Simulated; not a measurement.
Geometry optimisation: input, command and trajectory.

```yaml
crystal:
  lattice:
    - [2.7483855192, 1.587478271, 8.9506736877]
    - [-2.7483855192, 1.587478271, 8.9506736877]
    - [0.0, -1.5838576743, 4.4746983854]
  atoms:
    - { symbol: Ru, position: [0.2541076659, 0.2541076659, 0.5052321898] }
    - { symbol: Ru, position: [0.2511246232, 0.7484841977, 0.4984831576] }
    - { symbol: Ru, position: [0.7484841977, 0.2511246232, 0.4984831576] }
    - { symbol: Ru, position: [0.7488857312, 0.7488857312, 0.50194216] }
    - { symbol: Ir, position: [0.514781448, -0.0106895446, -0.0184487968] }
    - { symbol: Ir, position: [0.5001498246, 0.5001498246, -0.0017495672] }
    - { symbol: Ir, position: [-0.0095302179, -0.0095302179, 0.027255695] }
    - { symbol: Ir, position: [-0.0106895446, 0.514781448, -0.0184487968] }
    - { symbol: H, position: [0.1878714571, 0.1878714571, 0.3776211712] }
basis:
  ecutwfc: 420
kpoints:
  mp_grid: { grid: [6, 6, 12] }
hamiltonian:
  xc: pbe
scf:
  occupations: { method: gaussian, width: 0.1 }
output:
  forces: true
  stress: true
  eigenvalues: true
relax:
  adjacent_minimum: "off"
  f_tol: 0.025
  max_steps: 70
  cell: { stress_tol: 0.12 }
```

```bash
dft run input.yaml --threads 2 --pin off --max-ram 5120MiB --backend cpu --events-out ev --progress --plain --runs-dir out
```

Theory: DFT PBE, scalar-relativistic, plane waves, PAW.

Of 6 frames 6 are shown, positions in Å and forces in eV/Å; the SCF threshold varies from step to step. Steps run on the plane waves of an earlier cell, with a Pulay correction in the pressure. The basis is chosen afresh for the last frame, the zero of the energies, and can be on the way; energy and pressure step there, also at an unchanged geometry.

```xyz
9
Lattice="2.7484 1.5875 8.9507 -2.7484 1.5875 8.9507 0.0000 -1.5839 4.4747" Properties=species:S:1:pos:R:3:forces:R:3 pbc="T T T" step=1 free_energy_over_end_meV_per_atom=1.37 pressure_GPa=0.01
Ru    0.0000    0.0066    6.8096    0.0000    0.0110   -0.0610
Ru   -1.3669    0.7973   11.1777    0.0620    0.0430   -0.0840
Ru    1.3669    0.7973   11.1777   -0.0620    0.0430   -0.0840
Ru    0.0000    1.5827   15.6521    0.0000   -0.0550    0.0120
Ir    1.4442    0.8295    4.4294   -0.1570   -0.0460    0.0840
Ir    0.0000    1.5907    8.9455    0.0000   -0.0490    0.0070
Ir    0.0000   -0.0734   -0.0486    0.0000    0.0920    0.0140
Ir   -1.4442    0.8295    4.4294    0.1570   -0.0460    0.0840
H     0.0000   -0.0016    5.0529    0.0000    0.0060    0.0280
9
Lattice="2.7303 1.5841 9.0597 -2.7303 1.5841 9.0597 0.0000 -1.5719 4.5277" Properties=species:S:1:pos:R:3:forces:R:3 pbc="T T T" step=2 free_energy_over_end_meV_per_atom=1.25 pressure_GPa=0.05
Ru    0.0000    0.0121    6.8941    0.0000    0.0070    0.1140
Ru   -1.3538    0.8063   11.2981    0.0130    0.0100    0.0120
Ru    1.3538    0.8063   11.2981   -0.0130    0.0100    0.0120
Ru    0.0000    1.5801   15.8489    0.0000   -0.0290    0.0040
Ir    1.4240    0.8225    4.4890    0.0140    0.0320   -0.0800
Ir    0.0000    1.5858    9.0468    0.0000   -0.0120    0.0230
Ir    0.0000   -0.0662   -0.0575    0.0000   -0.0220   -0.0960
Ir   -1.4240    0.8225    4.4890   -0.0140    0.0320   -0.0800
H     0.0000   -0.0039    5.1396    0.0000   -0.0270    0.0910
9
Lattice="2.7391 1.5880 9.0056 -2.7391 1.5880 9.0056 0.0000 -1.5773 4.5009" Properties=species:S:1:pos:R:3:forces:R:3 pbc="T T T" step=3 free_energy_over_end_meV_per_atom=0.08 pressure_GPa=-0.09
Ru    0.0000    0.0117    6.8546    0.0000    0.0080    0.0160
Ru   -1.3589    0.8065   11.2344    0.0280    0.0190   -0.0110
Ru    1.3589    0.8065   11.2344   -0.0280    0.0190   -0.0110
Ru    0.0000    1.5832   15.7516    0.0000   -0.0370    0.0110
Ir    1.4313    0.8260    4.4607   -0.0130    0.0120   -0.0140
Ir    0.0000    1.5905    8.9953    0.0000   -0.0180    0.0110
Ir    0.0000   -0.0686   -0.0574    0.0000    0.0000   -0.0270
Ir   -1.4313    0.8260    4.4607    0.0130    0.0120   -0.0140
H     0.0000   -0.0050    5.1034    0.0000   -0.0160    0.0390
9
Lattice="2.7377 1.5902 9.0034 -2.7377 1.5902 9.0034 0.0000 -1.5763 4.4992" Properties=species:S:1:pos:R:3:forces:R:3 pbc="T T T" step=4 free_energy_over_end_meV_per_atom=0.01 pressure_GPa=0.14
Ru    0.0000    0.0185    6.8539    0.0000   -0.0100    0.0500
Ru   -1.3549    0.8134   11.2282   -0.0030    0.0010   -0.0020
Ru    1.3549    0.8134   11.2282    0.0030    0.0010   -0.0020
Ru    0.0000    1.5825   15.7481    0.0000    0.0010   -0.0070
Ir    1.4283    0.8276    4.4594   -0.0100   -0.0010   -0.0020
Ir    0.0000    1.5931    8.9918    0.0000    0.0070    0.0020
Ir    0.0000   -0.0686   -0.0633    0.0000   -0.0030   -0.0040
Ir   -1.4283    0.8276    4.4594    0.0100   -0.0010   -0.0020
H     0.0000   -0.0134    5.1139    0.0000    0.0040   -0.0340
9
Lattice="2.7384 1.5909 9.0057 -2.7384 1.5909 9.0057 0.0000 -1.5763 4.5003" Properties=species:S:1:pos:R:3:forces:R:3 pbc="T T T" step=5 free_energy_over_end_meV_per_atom=0.00 pressure_GPa=-0.05
Ru    0.0000    0.0175    6.8579    0.0000    0.0010   -0.0030
Ru   -1.3555    0.8142   11.2310    0.0010    0.0000    0.0000
Ru    1.3555    0.8142   11.2310   -0.0010    0.0000    0.0000
Ru    0.0000    1.5834   15.7520    0.0000   -0.0010    0.0040
Ir    1.4285    0.8279    4.4609    0.0040    0.0030   -0.0010
Ir    0.0000    1.5944    8.9945    0.0000   -0.0020    0.0000
Ir    0.0000   -0.0688   -0.0637    0.0000   -0.0030    0.0000
Ir   -1.4285    0.8279    4.4609   -0.0040    0.0030   -0.0010
H     0.0000   -0.0125    5.1127    0.0000    0.0000   -0.0010
9
Lattice="2.7384 1.5909 9.0057 -2.7384 1.5909 9.0057 0.0000 -1.5763 4.5003" Properties=species:S:1:pos:R:3:forces:R:3 pbc="T T T" step=6 free_energy_over_end_meV_per_atom=0.00 pressure_GPa=-0.05
Ru    0.0000    0.0175    6.8579    0.0000    0.0010   -0.0030
Ru   -1.3555    0.8142   11.2310    0.0010    0.0000    0.0000
Ru    1.3555    0.8142   11.2310   -0.0010    0.0000    0.0000
Ru    0.0000    1.5834   15.7520    0.0000   -0.0010    0.0040
Ir    1.4285    0.8279    4.4609    0.0040    0.0030   -0.0010
Ir    0.0000    1.5944    8.9945    0.0000   -0.0020    0.0000
Ir    0.0000   -0.0688   -0.0637    0.0000   -0.0030    0.0000
Ir   -1.4285    0.8279    4.4609   -0.0040    0.0030   -0.0010
H     0.0000   -0.0125    5.1127    0.0000    0.0000   -0.0010
```

The run took 5.6 min on 2 threads of Arm Neoverse V2, on a shared host, peak memory 1.1 GiB.

Spin–orbit coupling is left out, which can shift energies with elements as heavy as these.